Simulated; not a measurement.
According to PBE in a plane-wave PAW code, PdRhN2 in the trigonal phase (R-3m; Rh on 3b, Pd on 3a, N on 6c) relaxes to a = 2.985 Å, c = 18.396 Å. Rh has 6 nearest neighbours from 2.05 Å (octahedral); Pd has 2 nearest neighbours from 1.96 Å (linear). Its formation energy from the elements is 65 kJ/mol of atoms, with no fitted shifts.

Electronic character: metallic (no gap). The magnetic state found is non-magnetic (starting moments vanished).

The start of the workflow was typed in or built on a structure type; neither database checked (COD, Materials Project) lists it. Whether it is the stable phase at ambient conditions was not checked. The cell was relaxed with PBE under the symmetry of its start; its stability against distortions is not shown here. The workflow began spin-polarised and lost its moments. Its formation energy is positive at this level, so the cell may be metastable or incomplete. The references are the lowest solids computed at this level, not always the standard phases (solids in place of the gases). Scalar-relativistic: spin–orbit coupling is off unless named, which matters more the heavier the elements.

Potentials: the later of the program's two PAW sets.
